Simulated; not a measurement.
AlV$_{2}$C, first-principles data

AlV₂C:
```
CELL_PARAMETERS angstrom
      2.87895     0.00000     0.00000
     -1.43947     2.49324     0.00000
      0.00000     0.00000    13.02191
ATOMIC_POSITIONS crystal
  Al 0.33333 0.66667 0.25000
  Al 0.66667 0.33333 0.75000
  V  0.33333 0.66667 0.58512
  V  0.66667 0.33333 0.41488
  V  0.66667 0.33333 0.08512
  V  0.33333 0.66667 0.91488
  C  0.00000 0.00000 0.00000
  C  0.00000 0.00000 0.50000
```

Space group P6_3/mmc (No. 194); conventional cell a = b = 2.879 Å, c = 13.022 Å, α = β = 90.00°, γ = 120.00°.

Method: the unnamed program at the PBEsol level (PAW). Structure relaxed to zero pressure with the same functional. Other levels are named where they apply.

Cell and energy:

```yaml
volume_per_atom: 11.68 Å³
density: 5.01 g/cm³
Formation energy from the elements (no fitted shifts): -0.57 eV/atom
```

Electronic structure:

```yaml
electronic_character: metallic (no gap)
Density of states at the Fermi level: 0.62 states/eV per atom (mean over ±0.08 eV)
```

Mechanics:

```yaml
Bulk modulus (Birch–Murnaghan fit): 185 GPa
Pressure derivative B′: 4.4
Elastic constants (relaxed ions, GPa): C11 = 356, C12 = 82.9, C13 = 109, C33 = 340, C44 = 159
mechanical_stability: stable (all eigenvalues of C positive)
hill_bulk_and_shear_moduli: 184 and 140 GPa
Young's modulus: 335 GPa
Poisson's ratio: 0.20
debye_temperature_from_the_elastic_constants: 766 K
```

Phonons:

```yaml
highest_zone_centre_frequency: 723 cm⁻¹
zone_centre_stability: no imaginary mode at Γ
```

The PBEsol relaxation kept the symmetry of its start. The run is not spin-polarised. As this level gives no gap, shear constants depend on the k-mesh and smearing (Fermi–Dirac, 0.1 eV here). As this level gives no gap, phonon frequencies hold no LO–TO term and depend on the k-mesh and smearing (Fermi–Dirac, 0.1 eV here). The references are the lowest solids computed at this level, not always the standard phases.

Potentials: the earlier of the program's two PAW sets. The files were generated under PBE; for other functionals the program regenerates the frozen cores, and for LDA and PBEsol the local potential too.
